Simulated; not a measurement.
P2Pd:
```
P2Pd
1.0
    3.46949     2.94588     0.00000
   -3.46949     2.94588     0.00000
   -3.11041     0.00000     5.02766
P Pd
4 2
Direct
  0.30995   0.93760   0.33348
  0.69005   0.06240   0.66652
  0.93760   0.30995   0.16652
  0.06240   0.69005   0.83348
  0.00000   0.50000   0.50000
  0.50000   0.00000   0.00000
```

Relaxed with PBE. Special points in fractions of this cell's reciprocal vectors: Γ (0.000, 0.000, 0.000); C (0.499, 0.499, 0.000); C2 (-0.499, 0.501, 0.000); Y2 (-0.500, 0.500, 0.000); M2 (-0.500, 0.500, 0.500); D (-0.345, 0.655, 0.500); D2 (0.345, 0.345, 0.500); A (0.000, 0.000, 0.500); L2 (0.000, 0.500, 0.500); V2 (0.000, 0.500, 0.000).

Question: List the band energies nearest the valence-band maximum at these points for PBE in a plane-wave PAW code.

Answer: In eV from the valence-band maximum; about four levels below and three above (degenerate sets whole), none deeper than 8.9 eV; points with the same levels are listed once.

| k | below | above |
|---|---|---|
| Γ | -2.45 -2.39 -1.41 -0.19 | 1.07 2.19 2.47 |
| C | -2.45 -2.40 -1.57 -0.49 | 1.86 2.54 2.81 |
| M2 | -1.95 -1.95 -1.62 -1.62 | 2.38 2.38 4.19 4.19 |
| D | -2.10 -2.10 -1.29 -1.29 | 1.62 1.62 3.56 3.56 |
| A | -2.15 -2.15 -1.17 -1.17 | 1.60 1.60 2.83 2.83 |
| L2 | -2.18 -0.68 -0.67 -0.23 | 0.63 1.08 1.47 |
| V2 | -2.03 -1.61 -1.44 -1.00 | 1.56 1.85 2.51 |

Space group C2/c. The first step of the workflow began from a Materials Project structure, measured or hypothetical; the Crystallography Open Database copy checked does not list it. Whether it is the stable phase at ambient conditions was not checked. Symmetry was held in the PBE relaxation; its stability against distortions is not shown here. The run is not spin-polarised. Scalar-relativistic: spin–orbit coupling is off unless named, which matters more the heavier the elements.

Potentials: the later of the program's two PAW sets.
